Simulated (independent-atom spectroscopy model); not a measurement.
## Angle-resolved photoemission from 3.3 nm CoSi₂ on GaN

Simulated: angle-resolved photoelectron peak ratio of a uniform film on a substrate, with effective attenuation lengths from TPP-2M inelastic mean free paths (nominal band gaps) corrected for elastic scattering by the single-scattering albedo, Dirac-Hartree-Slater cross sections, magic-angle geometry in the dipole approximation. Angles are from the surface normal. Film CoSi₂ (4.42 g/cm³) on GaN (6.15 g/cm³), photon energy 1486.7 eV, peaks Co 2p3/2 (film) and Ga 2p3/2 (substrate).

Attenuation lengths: 1.27 nm for the film peak in the film, 0.756 nm for the substrate peak in the film and 0.707 nm in the substrate.

The ratio is R = R∞·[1 − exp(−d/(L_f cos θ))]/exp(−d/(L_s cos θ)), with L_f and L_s the first two lengths and R∞ = 0.5406 the ratio of the bulk signals, which holds the third.

```csv
emission angle (°),film/substrate ratio
0,39.3
10,42.2
20,52.7
30,79.3
40,156
45,252
```
